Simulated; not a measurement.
# Property card for Nb2O5

Nb₂O₅:
```
CELL_PARAMETERS angstrom
      6.39345     2.44321     0.00000
     -6.39345     2.44321     0.00000
     -1.37614     0.00000     5.37844
ATOMIC_POSITIONS crystal
  Nb 0.10079 0.38207 0.24536
  Nb 0.89921 0.61793 0.75464
  Nb 0.38207 0.10079 0.25464
  Nb 0.61793 0.89921 0.74536
  O  0.13524 0.72400 0.12801
  O  0.86476 0.27600 0.87199
  O  0.72400 0.13524 0.37199
  O  0.27600 0.86476 0.62801
  O  0.89422 0.89422 0.75000
  O  0.10578 0.10578 0.25000
  O  0.55872 0.33729 0.97665
  O  0.44128 0.66271 0.02335
  O  0.33729 0.55872 0.52335
  O  0.66271 0.44128 0.47665
```

Space group C2/c (No. 15); conventional cell a = 12.787 Å, b = 4.886 Å, c = 5.552 Å, α = 90.00°, β = 104.35°, γ = 90.00°.

Method: plane-wave PAW PBEsol. The cell and atoms are relaxed at this level. Other levels are named where they apply.

Cell and energy:

- Volume per atom = 12.00 Å³
- Density = 5.25 g/cm³
- Formation energy from the elements (no fitted shifts) = -2.66 eV/atom

Electronic structure:

- Band gap = 2.60 eV (indirect)
- Valence-band maximum = off the standard path, at k = (-0.094, 0.094, 0.052) in fractions of the reciprocal vectors
- Conduction-band minimum = off the standard path, at k = (0.375, -0.375, -0.359) in fractions of the reciprocal vectors
- Smallest direct gap on the standard path = 2.76 eV
- Electron effective mass = 0.58, 2.3, 3.0 mₑ (principal values)
- HSE06 gap on the PBEsol cell = 4.04 eV

Mechanics:

* **Bulk modulus (Birch–Murnaghan fit)**: 105 GPa
* **Pressure derivative B′**: 2.4

The first step of the workflow began from a Materials Project structure, measured or hypothetical; the Crystallography Open Database files this formula in space group No. 15, but the cells were not matched. Its standing as an ambient phase is unchecked. The PBEsol relaxation kept the symmetry of its start; whether a distortion lowers the energy is not shown. The run is not spin-polarised. The references are the lowest solids computed at this level, not always the standard phases (solids in place of the gases). Spin–orbit coupling is left out wherever it is not named.

Potentials: the later of the program's two PAW sets.
